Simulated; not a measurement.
Problem. Monolayer AuIr$_{2}$ (P6/mmm in the vacuum cell, 3 atoms; Au with 6 neighbours, Ir with 6 neighbours) is relaxed with the unnamed program at the PBE level (PAW). What in-plane lattice and thickness result?

Solution. a = 4.514 Å; 0.00 Å between the outermost nuclei.

Electronic character: metallic. Work function: 6.22 eV. Gap with spin–orbit coupling: none.

The layer was typed in or built on a layer type; whether it exists free-standing was not checked. It is flat by the symmetry kept. The PBE relaxation kept the symmetry of its start; whether a distortion lowers the energy is not shown. The run is not spin-polarised. Scalar-relativistic: spin–orbit coupling is off unless named, which matters more the heavier the elements.

Potentials: the later of the program's two PAW sets.
